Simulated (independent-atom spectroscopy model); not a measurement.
Model calculation of the refractive index n = 1 − δ + i β from Henke atomic scattering factors, independent atoms; the tables cover 30 eV to 30 keV.

The intended calculation: NaBS₂O₈, density 2.353 g/cm³, photon energy 676.8 eV.

Q: This was typed. What does the program do?

```yaml
formula: NaBS2O8
density: -2.353   # g/cm3
photon_energy: 676.8   # eV
```

A: It refuses the input: density must be positive. The density has a minus sign. The sound input gives δ = 9.635e-04 and β = 3.219e-04.
